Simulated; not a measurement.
From formation energies to a reaction energy: CrBW

Theory: DFT PBE, scalar-relativistic, plane waves, PAW. Settings: cutoff 420 eV, Γ-centred meshes spaced at most about 0.3 Å⁻¹, and about 0.25 Å⁻¹ or finer for metals (2π included), Gaussian smearing. No spin polarisation.

Formation energies are uncorrected and refer to the elements' standard structures at the same level.

All energies are static (0 K, no zero-point motion). These runs have no spin–orbit coupling, which can matter for W.

A trial structure of CrBW (reached from: random cell; relaxed: space group P4/mmm (No. 123), a = 2.845 Å, c = 4.333 Å) has a formation energy of 0.107 eV/atom. At its composition the lowest mixture among the elements and 14 reference phases computed alike (others may be missing) consists of these:

```tsv
phase	source	ΔE_f (eV/atom)
W (solid)	element	0.000
CrB (I4_1/amd)	Materials Project	-0.536
```

Question: Write the balanced decomposition and find its energy per atom, per formula unit and per mole of formula units.

Answer: Balancing Cr, B and W gives CrBW → W + CrB. The left side holds 3 atoms, and the products take 1/3 (W) and 2/3 (CrB) of them. The mixture therefore lies at 1/3 × (0.000) + 2/3 × (-0.536) = -0.357 eV/atom. The reaction energy is -0.357 − (0.107) = -0.464 eV/atom. Times 3 atoms that is -1.392 eV per CrBW, and times 96.485 it is -134 kJ per mole of CrBW. Decomposition is downhill, so the trial structure is unstable against this mixture.
